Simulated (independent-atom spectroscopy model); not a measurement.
# X-ray reflectivity of Pd / Si

Calculated: specular X-ray reflectivity by Parratt recursion with Névot-Croce roughness and Henke factors; no beam divergence or background; θ is the grazing angle of incidence, not 2θ. Photon energy 8047.8 eV; layers from the top.

```tsv
layer	density (g/cm³)	thickness (nm)	roughness of its top (nm)
Pd	11.22	31.4	0.19
Si	2.33	substrate	0.65
```

(θ (°), log₁₀ R): (0.080, -0.01), (0.110, -0.02), (0.140, -0.02), (0.170, -0.03), (0.200, -0.04), (0.230, -0.04), (0.260, -0.05), (0.290, -0.06), (0.320, -0.07), (0.350, -0.09), (0.380, -0.11), (0.410, -0.16), (0.440, -0.25), (0.470, -0.57), (0.500, -0.71), (0.530, -1.18), (0.560, -1.06), (0.590, -1.23), (0.620, -1.75), (0.650, -1.45), (0.680, -1.48), (0.710, -2.00), (0.740, -2.00), (0.770, -1.72), (0.800, -1.90), (0.830, -2.47), (0.860, -2.24), (0.890, -2.01), (0.920, -2.20), (0.950, -2.74), (0.980, -2.55), (1.010, -2.29), (1.040, -2.41), (1.070, -2.88), (1.100, -2.89), (1.130, -2.56), (1.160, -2.58), (1.190, -2.95), (1.220, -3.20), (1.250, -2.86)

The reflectivity stays below one half from 0.47° on. Away from its ends the grid shows 7 minima deeper than 0.02 in log₁₀ R, and log₁₀ R is -2.9 at 1.25°.
